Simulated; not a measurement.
## Hf₄Si and its competing phases

All numbers below come from an electronic-structure code, DFT PBE, scalar-relativistic, plane waves, PAW. All cells share a 420 eV cutoff and Γ-centred k meshes spaced about 0.3 Å⁻¹ or finer (0.25 for metals, 2π included). No spin polarisation.

Energies over the elements count from the elements' standard structures at the same level, with no fitted energy shifts.

Temperature and zero-point effects are left out. Spin–orbit coupling, which can matter for Hf, is left out.

The competitors are the elements and 5 reference phases of this chemical system (from databases or known types: Hf2Si, Hf3Si2, Hf5Si3, HfSi, HfSi2), relaxed at the same level; other known phases may be missing.

The candidate was reached from: a cell proposed by chemical analogy.

```cif
data_structure
_symmetry_space_group_name_H-M 'P 1'
_symmetry_Int_Tables_number 1
_cell_length_a 6.2510
_cell_length_b 6.2510
_cell_length_c 5.5219
_cell_angle_alpha 90.000
_cell_angle_beta 90.000
_cell_angle_gamma 90.000
_cell_volume 215.77
loop_
_atom_site_label
_atom_site_type_symbol
_atom_site_fract_x
_atom_site_fract_y
_atom_site_fract_z
_atom_site_occupancy
Hf1 Hf 0.66199 0.16199 0.74760 1
Hf2 Hf 0.83801 0.66199 0.74760 1
Hf3 Hf 0.33801 0.16199 0.25240 1
Hf4 Hf 0.66199 0.83801 0.25240 1
Hf5 Hf 0.16199 0.33801 0.74760 1
Hf6 Hf 0.83801 0.33801 0.25240 1
Hf7 Hf 0.16199 0.66199 0.25240 1
Hf8 Hf 0.33801 0.83801 0.74760 1
Si1 Si 0.50000 0.50000 0.00000 1
Si2 Si 0.00000 0.00000 0.00000 1
```

The lowest competing mixture at this composition:

| phase | space group | source | share of atoms | ΔE_f (eV/atom) |
| --- | --- | --- | --- | --- |
| Hf | - | element | 0.4000 | -0.0012 |
| Hf2Si | I4/mcm (No. 140) | Materials Project | 0.6000 | -0.740 |

The lowest database cell of Hf (-0.0012) lies slightly below the reference, hence the non-zero entry.

Question: What are the hull's energy here, the candidate's formation energy and its margin?

Answer: The hull lies at -0.444 eV/atom, the weighted sum of the last column. The candidate has -0.224 eV/atom, which is 0.22 eV/atom above it. The candidate matches no cell in the subsets of the Crystallography Open Database and the Materials Project at hand. The margin is far too high for a likely synthesis.
